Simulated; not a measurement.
# Property card for two-dimensional Mo2CO2

Mo2CO2:
```xyz
5
Lattice="2.9106 0.0000 0.0000 -1.4553 2.5206 0.0000 0.0000 0.0000 37.0000" Properties=species:S:1:pos:R:3 pbc="T T F"
O      0.0000     1.6804    15.9439
Mo     1.4553     0.8402    17.1248
C      0.0000     0.0000    18.5180
Mo     0.0000     1.6804    19.8451
O      0.0000     0.0000    21.0561
```
The layer is periodic in x and y and isolated along z.

Method: DFT-PBE with PAW potentials. Lattice and atoms are relaxed at this level; other levels are named.

**Structure**

* **In-plane lattice**: a = 2.911 Å
* **Distance between the outermost nuclei**: 5.11 Å

**Electronic structure**

* **Electronic character**: metallic
* **Work function**: 7.31 from the upper, 6.59 eV from the lower vacuum level
* **Step of the vacuum level across the layer**: 0.72 eV
* **Gap with spin–orbit coupling**: none

**Phonons**

- Highest zone-centre frequency = 724 cm⁻¹
- Dynamical stability at Γ = no clearly imaginary mode

Space group P3m1 (M2XT2 MXene (mixed sites)-type). The layer was typed in or built on a layer type; whether it exists free-standing was not checked. Symmetry was held in the PBE relaxation. The run is not spin-polarised. No Hubbard U is applied. As this level gives no gap, phonon frequencies hold no LO–TO term and depend on the k-mesh and smearing (Fermi–Dirac, 0.1 eV here). Scalar-relativistic: spin–orbit coupling is off unless named, which matters more the heavier the elements.

Potentials: the later of the program's two PAW sets.
